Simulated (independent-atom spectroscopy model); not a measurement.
# Angle-resolved photoemission from 1.9 nm In₂O₃ on SiC

Model calculation of the angle-resolved photoelectron peak ratio of a uniform film on a substrate, with effective attenuation lengths from TPP-2M inelastic mean free paths (nominal band gaps) corrected for elastic scattering by the single-scattering albedo, Dirac-Hartree-Slater cross sections, magic-angle geometry in the dipole approximation. Angles are from the surface normal. Film In₂O₃ (6.88 g/cm³) on SiC (3.21 g/cm³), photon energy 1486.7 eV, peaks In 3d5/2 (film) and C 1s (substrate).

Attenuation lengths: 1.55 nm for the film peak in the film, 1.75 nm for the substrate peak in the film and 2.32 nm in the substrate.

The ratio is R = R∞·[1 − exp(−d/(L_f cos θ))]/exp(−d/(L_s cos θ)), with L_f and L_s the first two lengths and R∞ = 5.464 the ratio of the bulk signals, which holds the third.

```
emission angle (°)  film/substrate ratio
                 0                  11.5
                10                  11.7
                20                  12.7
                30                  14.5
                40                  18.0
                45                  20.9
                50                  25.3
                55                  32.1
```
